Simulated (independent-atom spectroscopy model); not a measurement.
Microprobe k-ratios of NaIO₃

Material: NaIO₃, density 4.431 g/cm³ (from a cell in the Crystallography Open Database). k-ratios are calculated against notional pure-element standards by Monte Carlo with 8000 tracks; absorption is included, secondary fluorescence is not, and H to Be give no line. Absorption of lines under 1 keV comes from tables that are poor there, so their k-ratios are uncertain by tens of per cent; lines near an edge of the matrix are ill-defined too.

Beam 10 keV at normal incidence, take-off angle 40°.

| line | mass share (%) | k-ratio | k / mass fraction | escaping fraction | mean depth (nm) |
| --- | --- | --- | --- | --- | --- |
| Na Kα | 11.6 | 0.0683 | 0.59 | 0.46 | 210 |
| I Lα | 64.1 | 0.537 | 0.84 | 0.97 | 150 |
| O Kα | 24.3 | 0.253 | 1.04 | 0.67 | 220 |

Run: 0.37 s of CPU time on 1 thread of Intel(R) Xeon(R) Processor @ 2.60GHz (shared host), peak memory 0.87 GiB. The time includes the standards where they had not yet been cached.
